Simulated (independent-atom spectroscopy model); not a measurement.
Simulated: angle-resolved photoelectron peak ratio of a uniform film on a substrate, with effective attenuation lengths from TPP-2M inelastic mean free paths (nominal band gaps) corrected for elastic scattering by the single-scattering albedo, Dirac-Hartree-Slater cross sections, magic-angle geometry in the dipole approximation. Angles are from the surface normal. Film Si (2.18 g/cm³) on Al₂O₃ (3.95 g/cm³), photon energy 1486.7 eV, peaks Si 2s (film) and O 1s (substrate).

Attenuation lengths: 2.80 nm for the film peak in the film, 2.10 nm for the substrate peak in the film and 2.06 nm in the substrate.

Task: The model is R = R∞·[1 − exp(−d/(L_f cos θ))]/exp(−d/(L_s cos θ)), with L_f and L_s the lengths of the film and substrate peaks in the film, and R∞ = 0.2990 the ratio of the two bulk signals. How thick is the film?

| emission angle (°) | film/substrate ratio |
| --- | --- |
| 0 | 0.0858 |
| 10 | 0.0874 |
| 20 | 0.0925 |
| 30 | 0.102 |
| 40 | 0.119 |
| 45 | 0.132 |
| 50 | 0.149 |
| 55 | 0.174 |

Result: d = 0.66 nm. At normal emission 1 − exp(−d/L_f) = 0.210 and exp(−d/L_s) = 0.731, which gives R ≈ 0.0858.
